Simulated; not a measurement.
Input:

Input:
```yaml
crystal:
  lattice:
    - [5.5157237947, 0.0, 0.0]
    - [0.0, 5.5157237947, 0.0]
    - [0.0, 0.0, 3.2400247696]
  atoms:
    - { symbol: Zn, position: [0.1819562387, 0.1819562387, 0.5] }
    - { symbol: Zn, position: [0.8180437613, 0.8180437613, 0.5] }
    - { symbol: Zn, position: [0.3180437613, 0.6819562387, 0.0] }
    - { symbol: Zn, position: [0.6819562387, 0.3180437613, 0.0] }
    - { symbol: O, position: [0.8180904892, 0.1819095108, 0.5] }
    - { symbol: O, position: [0.1819095108, 0.8180904892, 0.5] }
    - { symbol: O, position: [0.3180904892, 0.3180904892, 0.0] }
    - { symbol: O, position: [0.6819095108, 0.6819095108, 0.0] }
kpoints:
  mp_grid: { grid: [5, 5, 9] }
  band_path:
    path:
      - [[0.0, 0.0, 0.0], [0.0, 0.5, 0.0], [0.5, 0.5, 0.0], [0.0, 0.0, 0.0], [0.0, 0.0, 0.5], [0.0, 0.5, 0.5], [0.5, 0.5, 0.5], [0.0, 0.0, 0.5]]  # Γ-X-M-Γ-Z-R-A-Z
      - [[0.0, 0.5, 0.0], [0.0, 0.5, 0.5]]  # X-R
      - [[0.5, 0.5, 0.0], [0.5, 0.5, 0.5]]  # M-A
      - [VBM, CBM]
    npoints: 12
basis: { xc_grid: 2 }
hamiltonian:
  xc: pbesol
  pseudopotentials: { kind: paw }
scf:
  n_extra_bands: 16
  convergence: { dr2_threshold: 0.0000000001 }
  occupations: { method: fixed }
checkpoint: { write: static.run }
output:
  forces: true
  stress: true
  eigenvalues: true
  cutoff_correction: 700 eV
  dos:
    e_range: [-15.0, 12.0]
    de: 0.05
    nscf_kmesh: { grid: [8, 8, 13] }
    projected: { site_lists: { cell: [O, Zn] } }
```

Output (shortened):

```
Pseudopotential: Zn, paw, valence charge 12
Pseudopotential: O, paw, valence charge 6
Functional definition: PBEsol
Crystal: 8 atoms, lattice volume = 98.572 Å³
Basis set: ecut = 420 eV, 1935 PW (Γ), exchange–correlation on 80×80×48 points (8 copies of the dense FFT grid, shifted against one another)
Bands: 52, of which v1, the nominal top of the filled ones, is band 36 counted from 1 (35 counted from 0)
Symmetry: 16 space group operations
Space group: P42/mnm (ITA 136), of the structure as read, at distance tolerance 4.6e-5 Å
k-points: 30 of 225
SCF iter   1: F=—  HF=-15368.318762 eV  |F-HF|=—  |Δ(HF+E_count)|=         —  Δρ=1.53e-2  dr2=1.90e-1  ethr=1.77e-3  ⟨swp⟩=4.9  Hψ=5250  notcnv=0  defer=407
preconditioner: auto → Resta (q_TF=auto, 2.589 Å⁻¹)
SCF iter   2: F=—  HF=-15368.269401 eV  |F-HF|=—  |Δ(HF+E_count)|=   4.94e-2  Δρ=2.36e-3  dr2=2.03e-3  ethr=2.64e-4  ⟨swp⟩=3.0  Hψ=2946  notcnv=0  defer=412
SCF iter   3: F=—  HF=-15368.269300 eV  |F-HF|=—  |Δ(HF+E_count)|=   1.01e-4  Δρ=1.00e-3  dr2=6.71e-4  ethr=2.81e-6  ⟨swp⟩=2.2  Hψ=2286  notcnv=0  defer=416
SCF iter   4: F=—  HF=-15368.269417 eV  |F-HF|=—  |Δ(HF+E_count)|=   1.17e-4  Δρ=5.60e-4  dr2=1.97e-4  ethr=9.31e-7  ⟨swp⟩=2.0  Hψ=2216  notcnv=0  defer=413
SCF iter   5: F=—  HF=-15368.269330 eV  |F-HF|=—  |Δ(HF+E_count)|=   8.72e-5  Δρ=1.15e-4  dr2=1.49e-5  ethr=2.73e-7  ⟨swp⟩=2.0  Hψ=2216  notcnv=0  defer=324
SCF iter   6: F=—  HF=-15368.269306 eV  |F-HF|=—  |Δ(HF+E_count)|=   2.36e-5  Δρ=1.87e-5  dr2=2.91e-7  ethr=2.07e-8  ⟨swp⟩=2.0  Hψ=2200  notcnv=0  defer=303
SCF iter   7: F=—  HF=-15368.269307 eV  |F-HF|=—  |Δ(HF+E_count)|=   3.47e-7  Δρ=6.03e-6  dr2=3.97e-8  ethr=4.04e-10  ⟨swp⟩=2.0  Hψ=2238  notcnv=0  defer=303
SCF iter   8: F=—  HF=-15368.269307 eV  |F-HF|=—  |Δ(HF+E_count)|=   5.45e-8  Δρ=1.47e-6  dr2=3.01e-9  ethr=5.52e-11  ⟨swp⟩=2.0  Hψ=2171  notcnv=0  defer=303
SCF iter  10: F=-15368.269307 eV  HF=-15368.269307 eV  |F-HF|=3.64e-12  |Δ(HF+E_count)|=  1.40e-10  Δρ=1.13e-7  dr2=1.98e-11  ethr=1.00e-12  ⟨swp⟩=12.4  Hψ=9241  notcnv=0
SCF 1 converged in 10 iterations: F = -15368.269307 eV  dr2 = 1.98e-11
NSCF: frozen V_eff on 40 k-points
NSCF: frozen V_eff on 40 k-points
NSCF: frozen V_eff on 22 k-points
NSCF: frozen V_eff on 5 k-points
NSCF: frozen V_eff on 5 k-points
NSCF: frozen V_eff on 5 k-points
NSCF: frozen V_eff on 5 k-points
NSCF: frozen V_eff on 5 k-points
NSCF: frozen V_eff on 5 k-points
NSCF: frozen V_eff on 124 k-points
NSCF: frozen V_eff on 105 k-points
SCF converged after 10 iterations
Free energy (F): -15368.269307 eV
Harris-Foulkes:  -15368.269307 eV  (|F-HF|=3.64e-12)
Internal energy: -15368.269307 eV  (E = F + TS)
E sigma→0 (E₀):  -15368.269307 eV
Estimated correction to a cutoff of 700 eV: -0.043270 eV
Fermi energy:    6.729248 eV
--- Per-component energies (eV) ---
  E_band       = 88.346285
  E_kinetic    = 1221.288842
  E_local      = -8306.371490  (includes V_loc(G=0)·N_el)
  E_nonlocal   = 2676.195285
  E_hartree    = 3414.975148
  E_xc         = -829.806583
  E_vxc        = -578.729326  (∫ρ·V_xc dr)
  E_paw        = -7789.062771  (= ΣΔE_a)
  E_vpaw       = -1753.995676  (= ΣTr[D̂ρ^β])
  E_aug_tail   = 0.008249  (compensation charges beyond the density's cutoff)
  E_ewald      = -5758.826558
  E_core_change = 3.330571  (= ΣΔE_core)
  E_smearing   =  0.000000  (= −TS)
  E_closure    =  0.000000  (closes the sum)
  Σ components = -15368.269307   (vs F -15368.269307, Δ=0.00e0)
  [band-id]    e_kinetic+e_local+e_nonlocal+2·e_hartree+e_vxc+e_vpaw+e_augmentation_tail = 88.346180   (vs E_band 88.346285, Δ=-1.06e-4)
--- Forces (eV/Å), atoms counted from 1 ---
  atom   1  Zn    -0.00002662    -0.00002662     0.00000000
  atom   2  Zn     0.00002662     0.00002662     0.00000000
  atom   3  Zn     0.00002662    -0.00002662     0.00000000
  atom   4  Zn    -0.00002662     0.00002662     0.00000000
  atom   5  O      0.00006707    -0.00006707     0.00000000
  atom   6  O     -0.00006707     0.00006707     0.00000000
  atom   7  O      0.00006707     0.00006707     0.00000000
  atom   8  O     -0.00006707    -0.00006707     0.00000000
  max |Σ_I F_I| component: 1.06e-17 eV/Å
--- Stress (GPa, compression-positive) ---
        0.000445       0.000000       0.000000
        0.000000       0.000445       0.000000
        0.000000       0.000000      -0.002095
  P = ⅓ Tr σ = -0.0004 GPa (-0.004 kbar)
--- Band table (eV; the first three rows and the last of 30) ---
  k-point 0: bands = ["-11.3955", "-10.6509", "-10.6509", "-10.5604", "0.2602", "0.5308", "0.6754", "0.9474", "0.9474", "1.1275", "1.1275", "1.2212", "1.5878", "1.7008", "1.7008", "1.8934", "1.8979", "1.9634", "2.0792", "2.2800", "2.2800", "2.3435", "2.4204", …
  k-point 1: bands = ["-11.3443", "-10.6249", "-10.6249", "-10.5572", "0.3850", "0.5440", "0.6595", "1.0024", "1.0024", "1.1157", "1.1157", "1.2381", "1.6160", "1.7158", "1.7158", "1.7687", "1.9244", "1.9525", "2.0577", "2.2154", "2.2751", "2.2751", "2.4980", …
  k-point 2: bands = ["-11.2041", "-10.5582", "-10.5582", "-10.5576", "0.4614", "0.7124", "0.7842", "1.0491", "1.0491", "1.1777", "1.1777", "1.2802", "1.5797", "1.6836", "1.7921", "1.7921", "1.9356", "1.9877", "2.0080", "2.1494", "2.2679", "2.2679", "2.4761", …
  k-point 29: bands = ["-10.7184", "-10.7025", "-10.4482", "-10.4465", "0.4687", "0.4985", "0.6576", "0.6659", "1.2246", "1.2392", "1.2486", "1.3225", "1.4002", "1.4028", "1.4982", "1.5300", "2.2511", "2.2650", "2.2737", "2.2750", "2.3786", "2.3874", …
```

Cost: about 70 core-seconds (a rough figure) on shared cores.

Space group P4_2/mnm. The workflow started from a Materials Project entry (that database holds measured and hypothetical structures alike); the Crystallography Open Database copy checked does not list it. It is not the phase usual at ambient conditions (space group No. 186). The PBEsol relaxation kept the symmetry of its start; whether a distortion lowers the energy is not shown.

Potentials: the later of the program's two PAW sets.

The program is a plane-wave DFT code.
